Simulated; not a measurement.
A run. Input:

Input:
```yaml
crystal:
  lattice:
    - [2.1244563413, 1.2265554405, 3.4682828559]
    - [-2.1244563413, 1.2265554405, 3.4682828559]
    - [0.0, -2.4531108811, 3.4682828559]
  atoms:
    - { symbol: Pb, position: [0.5, 0.5, 0.5] }
    - { symbol: S, position: [0.0, 0.0, 0.0] }
kpoints:
  mp_grid: { grid: [8, 8, 8] }
basis: { xc_grid: 2 }
hamiltonian:
  xc: pbe
  pseudopotentials: { kind: paw }
scf:
  occupations: { method: gaussian, width: 0.01 }
relax:
  f_tol: 0.01
  max_steps: 60
  cell: { stress_tol: 0.008 }
output: { eigenvalues: true }
```

Output (shortened):

```
Pseudopotential: Pb, paw, valence charge 14
Pseudopotential: S, paw, valence charge 6
Functional definition: PBE
Crystal: 2 atoms, lattice volume = 54.225 Å³
Basis set: ecut = 420 eV, 1067 PW (Γ), exchange–correlation on 60×60×60 points (8 copies of the dense FFT grid, shifted against one another)
Bands: 14, of which v1, the nominal top of the filled ones, is band 10 counted from 1 (9 counted from 0)
Symmetry: 12 space group operations
Space group: R-3m (ITA 166), of the structure as read, at distance tolerance 3.8e-5 Å
k-points: 65 of 512
SCF iter   1: F=—  HF=-12809.572916 eV  |F-HF|=—  |Δ(HF+E_count)|=         —  Δρ=1.04e-3  dr2=9.95e-4  ethr=1.77e-3  ⟨swp⟩=6.5  Hψ=5530  notcnv=0
preconditioner: auto → none
SCF iter   2: F=—  HF=-12809.571541 eV  |F-HF|=—  |Δ(HF+E_count)|=   1.38e-3  Δρ=4.92e-4  dr2=1.43e-4  ethr=4.98e-6  ⟨swp⟩=2.1  Hψ=2348  notcnv=0
SCF iter   3: F=—  HF=-12809.571539 eV  |F-HF|=—  |Δ(HF+E_count)|=   2.01e-6  Δρ=1.66e-4  dr2=1.59e-5  ethr=7.14e-7  ⟨swp⟩=2.0  Hψ=1764  notcnv=0
SCF iter   4: F=—  HF=-12809.571544 eV  |F-HF|=—  |Δ(HF+E_count)|=   5.17e-6  Δρ=4.85e-5  dr2=1.25e-6  ethr=7.96e-8  ⟨swp⟩=2.1  Hψ=1134  notcnv=0
iter 5 did not close the SCF: its close was put off for the readings that it lacked (scf_convergence_deferred on its scf_iter line)
SCF iter   5: F=-12809.571544 eV  HF=-12809.571544 eV  |F-HF|=1.24e-9  |Δ(HF+E_count)|=   2.31e-7  Δρ=4.83e-6  dr2=8.85e-9  ethr=6.26e-9  ⟨swp⟩=2.0  Hψ=1553  notcnv=0
SCF iter   6: F=-12809.571544 eV  HF=-12809.571544 eV  |F-HF|=2.20e-10  |Δ(HF+E_count)|=   6.12e-9  Δρ=7.25e-7  dr2=2.88e-10  ethr=4.43e-11  ⟨swp⟩=2.0  Hψ=3026  notcnv=0
SCF 1 converged in 6 iterations: F = -12809.571544 eV  dr2 = 2.88e-10
relax step   1: F+E_penalty+E_count = -12809.57154422 eV  Δ(F+E_penalty+E_count) = +0.000e0 eV  max|allowed force component| = 0.0 eV/Å  Δτ_max = 0.0000 Å  P = +0.010 GPa  Ω = 54.225 Å³  (6 SCF iters, dr2 threshold 1.00e-7 eV, accepted)
Crystal: 2 atoms, lattice volume = 54.240 Å³
iter 1 solved again at ethr=9.33e-10 eV; its pass at ethr=3.10e-3 eV (dr2=1.87e-7 eV) is discarded
SCF iter   1: F=—  HF=-12809.571548 eV  |F-HF|=—  |Δ(HF+E_count)|=         —  Δρ=7.73e-6  dr2=5.64e-8  ethr=9.33e-10  ⟨swp⟩=3.5  Hψ=6879  notcnv=0
preconditioner: auto → none
SCF iter   2: F=—  HF=-12809.571543 eV  |F-HF|=—  |Δ(HF+E_count)|=   4.46e-6  Δρ=3.66e-6  dr2=9.78e-9  ethr=2.82e-10  ⟨swp⟩=2.0  Hψ=1242  notcnv=0
iter 3 did not close the SCF: its close was put off for the readings that it lacked (scf_convergence_deferred on its scf_iter line)
SCF iter   3: F=-12809.571543 eV  HF=-12809.571543 eV  |F-HF|=1.62e-10  |Δ(HF+E_count)|=   3.13e-9  Δρ=6.86e-7  dr2=2.37e-10  ethr=4.89e-11  ⟨swp⟩=2.1  Hψ=1212  notcnv=0
iter 4 did not close the SCF: its close was put off for the readings that it lacked (scf_convergence_deferred on its scf_iter line)
SCF iter   4: F=-12809.571543 eV  HF=-12809.571543 eV  |F-HF|=1.09e-11  |Δ(HF+E_count)|=  2.02e-10  Δρ=1.49e-7  dr2=1.25e-11  ethr=1.19e-12  ⟨swp⟩=2.1  Hψ=1513  notcnv=0
iter 5 did not close the SCF: its close was put off for the readings that it lacked (scf_convergence_deferred on its scf_iter line)
SCF iter   5: F=-12809.571543 eV  HF=-12809.571543 eV  |F-HF|=3.64e-12  |Δ(HF+E_count)|=  1.09e-11  Δρ=2.71e-8  dr2=2.37e-13  ethr=1.00e-12  ⟨swp⟩=1.0  Hψ=910  notcnv=0
iter 6 did not close the SCF: its close was put off for the readings that it lacked (scf_convergence_deferred on its scf_iter line)
SCF iter   6: F=-12809.571543 eV  HF=-12809.571543 eV  |F-HF|=3.64e-12  |Δ(HF+E_count)|=    0.00e0  Δρ=3.93e-9  dr2=6.71e-15  ethr=1.00e-12  ⟨swp⟩=1.0  Hψ=910  notcnv=0
SCF iter   7: F=-12809.571543 eV  HF=-12809.571543 eV  |F-HF|=7.28e-12  |Δ(HF+E_count)|=  3.64e-12  Δρ=1.03e-9  dr2=2.77e-16  ethr=1.00e-12  ⟨swp⟩=1.0  Hψ=2080  notcnv=0
SCF 2 converged in 7 iterations: F = -12809.571543 eV  dr2 = 2.77e-16
relax step   2: F+E_penalty+E_count = -12809.57154338 eV  Δ(F+E_penalty+E_count) = +8.443e-7 eV  max|allowed force component| = 0.0 eV/Å  Δτ_max = 0.0000 Å  P = -0.005 GPa  Ω = 54.240 Å³  energy of the carried Pulay correction = -1.399e-6 eV  (7 SCF iters, …
Crystal: 2 atoms, lattice volume = 54.240 Å³
iter 1 solved again at ethr=3.35e-7 eV; its pass at ethr=3.10e-3 eV (dr2=6.71e-5 eV) is discarded
SCF iter   1: F=—  HF=-12809.571552 eV  |F-HF|=—  |Δ(HF+E_count)|=         —  Δρ=2.04e-6  dr2=9.16e-10  ethr=3.35e-7  ⟨swp⟩=3.3  Hψ=8097  notcnv=0
preconditioner: auto → none
SCF iter   2: F=—  HF=-12809.571548 eV  |F-HF|=—  |Δ(HF+E_count)|=   3.77e-6  Δρ=9.79e-7  dr2=3.14e-10  ethr=4.58e-12  ⟨swp⟩=3.1  Hψ=2109  notcnv=0
SCF iter   3: F=—  HF=-12809.571548 eV  |F-HF|=—  |Δ(HF+E_count)|=  7.82e-11  Δρ=5.42e-7  dr2=7.39e-11  ethr=1.57e-12  ⟨swp⟩=2.0  Hψ=1466  notcnv=0
SCF iter   4: F=—  HF=-12809.571548 eV  |F-HF|=—  |Δ(HF+E_count)|=  1.27e-11  Δρ=8.07e-8  dr2=1.63e-12  ethr=3.69e-13 (applied; sched 1.00e-12)  ⟨swp⟩=2.0  Hψ=1539  notcnv=0
SCF iter   5: F=—  HF=-12809.571548 eV  |F-HF|=—  |Δ(HF+E_count)|=    0.00e0  Δρ=5.35e-8  dr2=9.11e-13  ethr=8.16e-15 (applied; sched 1.00e-12)  ⟨swp⟩=1.1  Hψ=930  notcnv=0
iter 6 did not close the SCF: its close was put off for the readings that it lacked (scf_convergence_deferred on its scf_iter line)
SCF iter   6: F=-12809.571548 eV  HF=-12809.571548 eV  |F-HF|=1.82e-12  |Δ(HF+E_count)|=  1.82e-12  Δρ=2.38e-8  dr2=1.71e-13  ethr=4.56e-15 (applied; sched 1.00e-12)  ⟨swp⟩=2.0  Hψ=1500  notcnv=0
iter 7 did not close the SCF: its close was put off for the readings that it lacked (scf_convergence_deferred on its scf_iter line)
SCF iter   7: F=-12809.571548 eV  HF=-12809.571548 eV  |F-HF|=1.82e-12  |Δ(HF+E_count)|=  1.82e-12  Δρ=9.68e-9  dr2=2.81e-14  ethr=2.56e-15 (applied; sched 1.00e-12)  ⟨swp⟩=1.0  Hψ=910  notcnv=0
iter 8 did not close the SCF: its close was put off for the readings that it lacked (scf_convergence_deferred on its scf_iter line)
SCF iter   8: F=-12809.571548 eV  HF=-12809.571548 eV  |F-HF|=0.00e0  |Δ(HF+E_count)|=  3.64e-12  Δρ=2.45e-9  dr2=1.75e-15  ethr=2.56e-15 (applied; sched 1.00e-12)  ⟨swp⟩=1.0  Hψ=910  notcnv=0
iter 9 did not close the SCF: its close was put off for the readings that it lacked (scf_convergence_deferred on its scf_iter line)
SCF iter   9: F=-12809.571548 eV  HF=-12809.571548 eV  |F-HF|=0.00e0  |Δ(HF+E_count)|=    0.00e0  Δρ=5.86e-10  dr2=9.17e-17  ethr=2.56e-15 (applied; sched 1.00e-12)  ⟨swp⟩=1.0  Hψ=910  notcnv=0
SCF iter  10: F=-12809.571548 eV  HF=-12809.571548 eV  |F-HF|=1.82e-12  |Δ(HF+E_count)|=  1.82e-12  Δρ=2.59e-11  dr2=1.69e-19  ethr=1.00e-12  ⟨swp⟩=1.0  Hψ=2083  notcnv=0
SCF 3 converged in 10 iterations: F = -12809.571548 eV  dr2 = 1.69e-19
relax step   3: F+E_penalty+E_count = -12809.57154777 eV  Δ(F+E_penalty+E_count) = -4.392e-6 eV  max|allowed force component| = 0.0 eV/Å  Δτ_max = 0.0000 Å  P = -0.005 GPa  Ω = 54.240 Å³  stress off target by 5.19e-3 GPa  SCF on the basis re-selected at this …
basis re-selected at this cell: Δ(F+E_penalty+E_count) = -4.392e-6 eV, ΔP = +0.000 GPa vs the last step
the relaxation is at rest under the 12 symmetry operations that the run kept from its start: a minimum is not shown …
SCF converged after 10 iterations
Stability not checked: this state was not tested for a lower state beside it, because too few of the mixer's solves of this state at the end of the SCF gave a …
Free energy (F): -12809.571548 eV
Harris-Foulkes:  -12809.571548 eV  (|F-HF|=1.82e-12)
Internal energy: -12809.571548 eV  (E = F + TS)
E sigma→0 (E₀):  -12809.571548 eV
Fermi energy:    8.061218 eV
--- Per-component energies (eV) ---
  E_band       = -64.783372
  E_kinetic    = 392.562735
  E_local      = -1249.969743  (includes V_loc(G=0)·N_el)
  E_nonlocal   = 378.450228
  E_hartree    = 484.661074
  E_xc         = -318.125341
  E_vxc        = -219.932694  (∫ρ·V_xc dr)
  E_paw        = -11003.279146  (= ΣΔE_a)
  E_vpaw       = -335.216097  (= ΣTr[D̂ρ^β])
  E_aug_tail   = 0.000051  (compensation charges beyond the density's cutoff)
  E_ewald      = -1493.871406
  E_smearing   =  0.000000  (= −TS)
  E_closure    =  0.000000  (closes the sum)
  Σ components = -12809.571548   (vs F -12809.571548, Δ=0.00e0)
  [band-id]    e_kinetic+e_local+e_nonlocal+2·e_hartree+e_vxc+e_vpaw+e_augmentation_tail = -64.783372   (vs E_band -64.783372, Δ=8.81e-9)
--- Forces (eV/Å), atoms counted from 1 ---
  atom   1  Pb     0.00000000     0.00000000     0.00000000
  atom   2  S      0.00000000     0.00000000     0.00000000
  max |Σ_I F_I| component: 0.0 eV/Å
--- Stress (GPa, compression-positive) ---
       -0.005190       0.000000       0.000000
        0.000000      -0.005190       0.000000
        0.000000       0.000000      -0.003254
  P = ⅓ Tr σ = -0.0045 GPa (-0.045 kbar)
--- Band table (eV; the first three rows and the last of 65) ---
  k-point 0: bands = ["-8.9236", "-8.9236", "-8.9236", "-8.9068", "-8.9068", "-5.4060", "1.7523", "5.8640", "5.8640", "5.8643", "12.9475", "12.9476", "12.9476", "14.6470"]
  k-point 1: bands = ["-8.9229", "-8.9208", "-8.9208", "-8.9077", "-8.9077", "-5.2811", "1.3582", "5.9027", "5.9029", "6.1533", "11.7960", "12.2277", "12.2277", "14.5829"]
  k-point 2: bands = ["-8.9244", "-8.9244", "-8.9215", "-8.8993", "-8.8993", "-4.9362", "0.4876", "6.0126", "6.0128", "6.7436", "10.2172", "11.0835", "11.0836", "14.7500"]
  k-point 64: bands = ["-8.9360", "-8.9360", "-8.9201", "-8.8808", "-8.8808", "-4.2600", "-0.7717", "6.2261", "6.2261", "7.8147", "8.3074", "9.8884", "9.8884", "16.4618"]
--- Relaxed structure (2 steps of the walk, 2 accepted, 1 SCFs on fresh bases) ---
  F+E_penalty+E_count = -12809.57154777 eV   max|allowed force component| = 0.0 eV/Å   (the final SCF, on the basis selected at the relaxed cell)
  cell:  # Å, volume = 54.2397 Å³
    - [2.1244892038143015, 1.2265744136959702, 3.469108998599232]
    - [-2.1244892038143015, 1.2265744136959702, 3.469108998599232]
    - [0.0, -2.4531488274419524, 3.469108998581549]
  atoms:
    - { symbol: Pb, position: [0.49999999999999994, 0.49999999999999994, 0.5] }
    - { symbol: S, position: [0.0, 0.0, -2.028066244740762e-72] }
```

Cost: about 10 core-seconds (a rough figure) on shared cores.

The relaxed structure is rock salt (Fm-3m) within a looser tolerance. The starting cell was very slightly distorted along the threefold axis, so the log reads R-3m, and the PBE relaxation kept those 12 operations. Scalar-relativistic: spin–orbit coupling is off unless named, which matters more the heavier the elements.

Potentials: the later of the program's two PAW sets.

The program is a plane-wave DFT code.
